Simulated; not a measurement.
AlN (rock salt, Fm-3m) under volume change, PBEsol in a plane-wave PAW code, scaled uniformly.

```
V (Å³/atom)  E − E(relaxed) (meV/atom)  P (GPa)  gap on the k-mesh (eV)
-----------  -------------------------  -------  ----------------------
7.530                             64.2    29.84                    4.96
7.778                             27.1    18.38                    5.02
8.026                              6.4     8.50                    4.84
8.275                              0.0     0.00                    4.55
8.523                              5.8    -7.33                    4.27
8.771                             22.2   -13.64                    4.00
9.019                             47.6   -19.07                    3.76
```

Question: What does a third-order Birch–Murnaghan fit give for V₀, B₀ and B′?

Answer: V₀ = 8.27 Å³/atom, B₀ = 263 GPa, B′ = 4.0.

This is a known high-pressure phase of the composition, computed here at zero pressure and temperature. Symmetry was held in the PBEsol relaxation; phonons on a q-mesh show no instability.

Potentials: the later of the program's two PAW sets.
